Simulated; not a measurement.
Question: RbBr (CsCl type, Pm-3m) is relaxed with r²SCAN (plane waves, PAW). What lattice parameters of the conventional cell result?

Answer: a = 4.128 Å.

Question: Is it a metal or does it have a gap at this level?

Answer: A gap of 4.82 eV, indirect.

The first step of the workflow began from a Materials Project structure, measured or hypothetical; the Crystallography Open Database copy checked does not list it. COD files the formula under space group No. 225. Whether it is the stable phase at ambient conditions was not checked. The r²SCAN relaxation kept the symmetry of its start; whether a distortion lowers the energy is not shown. Scalar-relativistic: spin–orbit coupling is off unless named, which matters more the heavier the elements.

Potentials: the later of the program's two PAW sets.
